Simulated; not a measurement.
# CdIn2O2 and its competing phases

Theory: DFT PBE, scalar-relativistic, plane waves, PAW. Settings: cutoff 420 eV, Γ-centred meshes spaced at most about 0.3 Å⁻¹, and about 0.25 Å⁻¹ or finer for metals (2π included), Gaussian smearing. No spin polarisation.

Formation energies are uncorrected and refer to the elements' standard structures at the same level (O₂ as a molecule).

Temperature and zero-point effects are left out.

The competitors are the elements and 8 reference phases of this chemical system (from databases or known types: Cd3In, CdIn, CdIn2O4, CdIn3, CdO, CdO2, In2O3, InO2), relaxed at the same level; other known phases may be missing.

The candidate was reached from: Er2SO2 type (P-3m1).

```
Cd In O
1.0
     3.64226    0.00000    0.00000
    -1.82113    3.15429    0.00000
     0.00000    0.00000    7.84131
Cd In O
1 2 2
Direct
  0.00000 0.00000 0.00000
  0.66667 0.33333 0.68901
  0.33333 0.66667 0.31099
  0.66667 0.33333 0.38851
  0.33333 0.66667 0.61149
```

Question: Where does it stand against these competitors?

Answer: Not stable. Its formation energy is -0.864 eV/atom. The lowest competing mixture at this composition is this:

| phase | space group | source | share of atoms | ΔE_f (eV/atom) |
| --- | --- | --- | --- | --- |
| Cd | - | element | 0.2000 | -0.0060 |
| In | - | element | 0.1333 | -0.0017 |
| In2O3 | Ia-3 (No. 206) | Materials Project | 0.6667 | -1.556 |

The lowest database cells of Cd (-0.0060) and In (-0.0017) lie slightly below the reference, hence the non-zero entries.

The mixture lies at -1.039 eV/atom, and the candidate lies 175 meV/atom above it. The candidate matches no cell in the subsets of the Crystallography Open Database and the Materials Project at hand. It is metastable at best. Whether it is a true minimum wasn't tested by phonons.
